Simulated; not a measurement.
A run. Input:

Input:
```yaml
crystal:
  lattice:
    - [2.887864179, 0.0, 0.0]
    - [-1.4439320895, 2.5009637417, 0.0]
    - [0.0, 0.0, 29.0]
  periodic: [true, true, false]
  atoms:
    - { symbol: H, position: [0.3333333333, 0.6666666667, 0.4732898] }
    - { symbol: Sn, position: [0.0, 0.0, 0.5] }
    - { symbol: H, position: [0.6666666667, 0.3333333333, 0.5267102] }
kpoints:
  mp_grid: { grid: [12, 12, 1] }
hamiltonian:
  xc: r2scan
  dispersion: d4
  pseudopotentials: { kind: paw }
scf:
  occupations: { method: gaussian, width: 0.05 }
relax:
  f_tol: 0.02
  max_steps: 150
  cell: {}
output:
  eigenvalues: true
```

Output (shortened):

```
Pseudopotential: H, paw, valence charge 1
Pseudopotential: Sn, paw, valence charge 14
Functional definition: r2SCAN
Crystal: 3 atoms, lattice volume = 209.451 Å³
Basis set: ecut = 500 eV, 5265 PW (Γ), exchange–correlation on 96×96×864 points (64 copies of the dense FFT grid, shifted against one another)
Bands: 12, of which v1, the nominal top of the filled ones, is band 8 counted from 1 (7 counted from 0)
Symmetry: 12 space group operations
Space group: P-3m1 (ITA 164), of the structure as read, at distance tolerance 5.9e-5 Å
k-points: 19 of 144
SCF 1 converged in 7 iterations: F = -6065.978687 eV  dr2 = 3.01e-9
relax step   1: F+E_penalty+E_count = -6065.97868687 eV  Δ(F+E_penalty+E_count) = +0.000e0 eV  max|allowed force component| = 1.925e0 eV/Å  Δτ_max = 0.0000 Å  P = +32.680 N/m  Ω = 209.451 Å³  fix = [c, alpha, beta]  reactions: c +0.000 N/m  (7 SCF iters, dr2 …
Crystal: 3 atoms, lattice volume = 230.363 Å³
Basis set: ecut = 500 eV, 5961 PW (Γ), exchange–correlation on 96×96×864 points (64 copies of the dense FFT grid, shifted against one another)
SCF 2 converged in 8 iterations: F = -6067.423327 eV  dr2 = 5.06e-8
relax step   2: F+E_penalty+E_count = -6067.42332749 eV  Δ(F+E_penalty+E_count) = -1.445e0 eV  max|allowed force component| = 5.805e-1 eV/Å  Δτ_max = 0.1642 Å  P = +15.984 N/m  Ω = 230.363 Å³  energy of the carried Pulay correction = -7.201e-4 eV  fix = [c, …
Crystal: 3 atoms, lattice volume = 252.262 Å³
Basis set: ecut = 500 eV, 6351 PW (Γ), exchange–correlation on 96×96×864 points (64 copies of the dense FFT grid, shifted against one another)
the search or the solves at the SCF's close seem to have found levels that the self-consistency loop had missed (the run counts 1) …
SCF 3 converged in 7 iterations: F = -6068.024369 eV  dr2 = 5.00e-8
relax step   3: F+E_penalty+E_count = -6068.02436889 eV  Δ(F+E_penalty+E_count) = -6.010e-1 eV  max|allowed force component| = 1.910e-1 eV/Å  Δτ_max = 0.0069 Å  P = +9.443 N/m  Ω = 252.262 Å³  energy of the carried Pulay correction = -1.405e-3 eV  fix = [c, …
Crystal: 3 atoms, lattice volume = 275.607 Å³
Basis set: ecut = 500 eV, 6909 PW (Γ), exchange–correlation on 96×96×864 points (64 copies of the dense FFT grid, shifted against one another)
SCF 4 converged in 7 iterations: F = -6068.348278 eV  dr2 = 7.39e-8
relax step   4: F+E_penalty+E_count = -6068.34827819 eV  Δ(F+E_penalty+E_count) = -3.239e-1 eV  max|allowed force component| = 5.047e-2 eV/Å  Δτ_max = 0.0485 Å  P = +4.189 N/m  Ω = 275.607 Å³  energy of the carried Pulay correction = -2.067e-3 eV  fix = [c, …
Crystal: 3 atoms, lattice volume = 297.960 Å³
Basis set: ecut = 500 eV, 7605 PW (Γ), exchange–correlation on 96×96×864 points (64 copies of the dense FFT grid, shifted against one another)
SCF 5 converged in 6 iterations: F = -6068.473578 eV  dr2 = 4.37e-8
relax step   5: F+E_penalty+E_count = -6068.47357850 eV  Δ(F+E_penalty+E_count) = -1.253e-1 eV  max|allowed force component| = 4.339e-2 eV/Å  Δτ_max = 0.0651 Å  P = +2.335 N/m  Ω = 297.960 Å³  energy of the carried Pulay correction = -2.646e-3 eV  fix = [c, …
Crystal: 3 atoms, lattice volume = 323.465 Å³
Basis set: ecut = 500 eV, 8289 PW (Γ), exchange–correlation on 96×96×864 points (64 copies of the dense FFT grid, shifted against one another)
the search or the solves at the SCF's close seem to have found levels that the self-consistency loop had missed (the run counts 1) …
SCF 6 converged in 8 iterations: F = -6068.520043 eV  dr2 = 1.16e-8
relax step   6: F+E_penalty+E_count = -6068.52004297 eV  Δ(F+E_penalty+E_count) = -4.646e-2 eV  max|allowed force component| = 5.154e-2 eV/Å  Δτ_max = 0.0338 Å  P = -0.394 N/m  Ω = 323.465 Å³  energy of the carried Pulay correction = -3.248e-3 eV  fix = [c, …
Crystal: 3 atoms, lattice volume = 319.025 Å³
Basis set: ecut = 500 eV, 8181 PW (Γ), exchange–correlation on 96×96×864 points (64 copies of the dense FFT grid, shifted against one another)
SCF 7 converged in 5 iterations: F = -6068.520699 eV  dr2 = 9.54e-8
relax step   7: F+E_penalty+E_count = -6068.52069889 eV  Δ(F+E_penalty+E_count) = -6.559e-4 eV  max|allowed force component| = 4.883e-2 eV/Å  Δτ_max = 0.0178 Å  P = +0.562 N/m  Ω = 319.025 Å³  energy of the carried Pulay correction = -3.147e-3 eV  fix = [c, …
Crystal: 3 atoms, lattice volume = 320.860 Å³
Basis set: ecut = 500 eV, 8229 PW (Γ), exchange–correlation on 96×96×864 points (64 copies of the dense FFT grid, shifted against one another)
SCF 8 converged in 6 iterations: F = -6068.520754 eV  dr2 = 2.19e-8
relax step   8: F+E_penalty+E_count = -6068.52075400 eV  Δ(F+E_penalty+E_count) = -5.511e-5 eV  max|allowed force component| = 7.699e-2 eV/Å  Δτ_max = 0.0304 Å  P = -0.292 N/m  Ω = 320.860 Å³  energy of the carried Pulay correction = -3.189e-3 eV  fix = [c, …
Crystal: 3 atoms, lattice volume = 320.823 Å³
SCF 9 converged in 4 iterations: F = -6068.522493 eV  dr2 = 2.06e-7
relax step   9: F+E_penalty+E_count = -6068.52249286 eV  Δ(F+E_penalty+E_count) = -1.739e-3 eV  max|allowed force component| = 3.270e-3 eV/Å  Δτ_max = 0.0229 Å  P = +0.047 N/m  Ω = 320.823 Å³  energy of the carried Pulay correction = -3.188e-3 eV  fix = [c, …
Crystal: 3 atoms, lattice volume = 320.823 Å³
Basis set: ecut = 500 eV, 8229 PW (Γ), exchange–correlation on 108×108×864 points (64 copies of the dense FFT grid, shifted against one another)
Mixer restart at iter 8: flushing history
SCF 10 converged in 9 iterations: F = -6068.539217 eV  dr2 = 2.04e-13
relax step  10: F+E_penalty+E_count = -6068.53921698 eV  Δ(F+E_penalty+E_count) = -1.672e-2 eV  max|allowed force component| = 9.253e-4 eV/Å  Δτ_max = 0.0000 Å  P = +0.182 N/m  Ω = 320.823 Å³  fix = [c, alpha, beta]  reactions: c +0.000 N/m  stress off target …
Crystal: 3 atoms, lattice volume = 321.666 Å³
Basis set: ecut = 500 eV, 8253 PW (Γ), exchange–correlation on 108×108×864 points (64 copies of the dense FFT grid, shifted against one another)
SCF 11 converged in 4 iterations: F = -6068.539336 eV  dr2 = 1.69e-8
relax step  11: F+E_penalty+E_count = -6068.53933591 eV  Δ(F+E_penalty+E_count) = -1.189e-4 eV  max|allowed force component| = 6.318e-4 eV/Å  Δτ_max = 0.0035 Å  P = -0.034 N/m  Ω = 321.666 Å³  energy of the carried Pulay correction = -1.232e-5 eV  fix = [c, …
Crystal: 3 atoms, lattice volume = 321.666 Å³
Mixer restart at iter 6: flushing history
SCF 12 converged in 7 iterations: F = -6068.539349 eV  dr2 = 1.08e-13
relax step  12: F+E_penalty+E_count = -6068.53934852 eV  Δ(F+E_penalty+E_count) = -1.261e-5 eV  max|allowed force component| = 6.512e-4 eV/Å  Δτ_max = 0.0000 Å  P = -0.034 N/m  Ω = 321.666 Å³  fix = [c, alpha, beta]  reactions: c  0.000 N/m  stress off target …
SCF converged after 7 iterations
an eigenvalue changed by more than its tolerance at an iteration that met the thresholds in force, so the SCF went on 2 times, its first undamped step at …
Free energy (F): -6068.539349 eV
Harris-Foulkes:  -6068.539349 eV  (|F-HF|=9.09e-12)
Internal energy: -6068.536835 eV  (E = F + TS)
E sigma→0 (E₀):  -6068.538092 eV
Entropy (-TS):   -0.002514 eV (-0.838 meV/atom)
Fermi energy:    -3.501709 eV
--- Per-component energies (eV) ---
  E_band       = -317.668855
  E_kinetic    = 210.325120
  E_local      = -14667.814015  (includes V_loc(G=0)·N_el)
  E_nonlocal   = -30.636891
  E_hartree    = 7325.840860
  E_xc         = -392.049826
  E_vxc        = -128.670090  (∫ρ·V_xc dr)
  E_paw        = -4157.386651  (= ΣΔE_a)
  E_vpaw       = -360.520276  (= ΣTr[D̂ρ^β])
  E_aug_tail   = -0.000750  (compensation charges beyond the density's cutoff)
  E_vtau       = 7.966349  (kinetic-family band-sum trace: ∫τ·v_τ [+ j·A + Jᵃ·Aᵃ] dr)
  E_ewald      = 5642.530976
  E_disp       = -0.080978  (pairwise vdW)
  E_core_change = 0.735320  (= ΣΔE_core)
  E_smearing   = -0.002514  (= −TS)
  E_closure    = 0.000000  (closes the sum)
  Σ components = -6068.539349   (vs F -6068.539349, Δ=0.00e0)
--- Forces (eV/Å), atoms counted from 1 ---
  atom   1  H      0.00000000     0.00000000     0.00065119
  atom   2  Sn     0.00000000     0.00000000     0.00000000
  atom   3  H      0.00000000     0.00000000    -0.00065119
  max |Σ_I F_I| component: 1.16e-18 eV/Å
--- 2D stress c σ (N/m, compression-positive) ---
       -0.033933       0.000000       0.000000
        0.000000      -0.033933       0.000000
        0.000000       0.000000       0.000000
  P = ½ c Tr σ = -0.0339 N/m
--- Band table (eV; the first three rows and the last of 19) ---
  k-point 0: bands = ["-26.4220", "-26.3747", "-26.3747", "-26.3435", "-26.3435", "-14.8623", "-8.5194", "-0.8397 (-0.8398°)", "-0.6858 (-0.6859°)", "0.2427", "0.3347", "0.5905"]
  k-point 1: bands = ["-26.4183", "-26.3763", "-26.3688", "-26.3468", "-26.3442", "-14.7490", "-8.4293", "-1.0586 (-1.0586°)", "-0.7684 (-0.7684°)", "-0.6124 (-0.6125°)", "0.2964", "0.4686"]
  k-point 2: bands = ["-26.4112", "-26.3782", "-26.3554", "-26.3528", "-26.3461", "-14.4083", "-8.1829", "-2.9784", "-1.1046 (-1.1046°)", "-0.3829 (-0.3829°)", "0.3196", "0.5275"]
  k-point 18: bands = ["-26.3797", "-26.3797", "-26.3573", "-26.3386", "-26.3386", "-9.7752", "-9.2644", "-9.2644", "-2.6267", "-0.8308", "-0.8308", "4.4275"]
  ° read free of the cell's end (the report's vacuum.weakly_bound_levels)
--- Relaxed structure (10 steps of the walk, 10 accepted, 2 SCFs on fresh bases) ---
  F+E_penalty+E_count = -6068.53934852 eV   max|allowed force component| = 6.512e-4 eV/Å   (the final SCF, on the basis selected at the relaxed cell)
  cell:  # Å, volume = 321.6665 Å³
    - [3.5788095022737174, 0.0, 1.3655349042202555e-79]
    - [-1.7894047511368587, 3.0993399442741816, 2.524991271542242e-80]
    - [1.371273362171951e-78, 1.0844911642048564e-78, 29.0]
  atoms:
    - { symbol: H, position: [0.3333333333333333, 0.6666666666666666, 0.47220243978738513] }
    - { symbol: Sn, position: [0.0, 0.0, 0.5] }
    - { symbol: H, position: [0.6666666666666666, 0.3333333333333333, 0.5277975602126148] }
```

Cost: roughly 2.3 core-minutes on shared cores.

The layer was typed in or built on a layer type; whether it exists free-standing was not checked. Symmetry was held in the r²SCAN+D4 relaxation; whether a distortion lowers the energy is not shown. Scalar-relativistic: spin–orbit coupling is off unless named, which matters more the heavier the elements.

Potentials: the later of the program's two PAW sets.

The program is a plane-wave DFT code.
